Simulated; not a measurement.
## Calculated field gradients at the nuclei for Ba₂ZnP₂

The cell is an entry of the Crystallography Open Database (COD), ions relaxed with PBE at fixed cell.

Space group Ibam (No. 72); a = 6.7560, b = 13.1080, c = 6.3850 Å.

| site | Wyckoff | site symmetry | x | y | z |
| --- | --- | --- | --- | --- | --- |
| Ba | 8j | ..m | 0.1926 | 0.3602 | 0.0000 |
| Zn | 4a | 222 | 0.0000 | 0.0000 | 0.2500 |
| P | 8j | ..m | 0.1999 | 0.1058 | 0.0000 |

One atom of each set is listed; the run and its k-mesh use a cell of 10 atoms with edges of 8.03, 8.03, 8.03 Å.

The numbers come from a DFT calculation (PBE, plane waves and PAW, scalar-relativistic, 420 eV cutoff, Γ-centred 6×6×6 k-points, Fermi–Dirac smearing 0.02 eV).

V_zz is the principal component of the electric field gradient with the largest magnitude, η = (V_xx − V_yy)/V_zz and C_Q = eQV_zz/h.

¹³⁵Ba: I = 3/2, Q = 153.0 mb; 67Zn: I = 5/2, Q = 122.0 mb. Quadrupole moments are those of Pyykkö's year-2017 table.

Problem. What field gradients does the calculation give at each kind of site?

Solution. 

| site | atoms | first shell | V_zz (10²¹ V/m²) | η | C_Q (MHz) |
| --- | --- | --- | --- | --- | --- |
| Ba | 4 | 2 Zn at 3.20 Å, 6 P at 3.30–3.46 Å | -5.68 | 0.66 | -21.0 |
| Zn | 2 | 4 P at 2.51 Å | 0.088 | 0.85 | 0.259 |
| P | 4 | 2 Zn at 2.51 Å, angle 79°; also 4 Ba at 3.30–3.34 Å | -3.71 | 0.25 | – |

At P V_zz stands upright on the plane of its two bonds (within 3°).

P has no stable isotope with a ground-state quadrupole moment in the table, so no C_Q is given.

Without spin–orbit coupling (the program notes it for Ba) the gradients can shift by some per cent, and by up to a factor of two, as the program warns. With a gap of 0.7 eV on this mesh, small gradients can still move by 0.1 × 10²¹ V/m² or more as the k-mesh gets denser.

The relaxation (3 steps) took 2.2 min of wall time (2.2 min of CPU time) and 0.92 GiB at its peak, on 1 thread of Arm Neoverse V2 (aarch64; 28 cores open to the job, memory cap 3.0 GiB, no GPU), a shared host with a load of 0.9 a core.
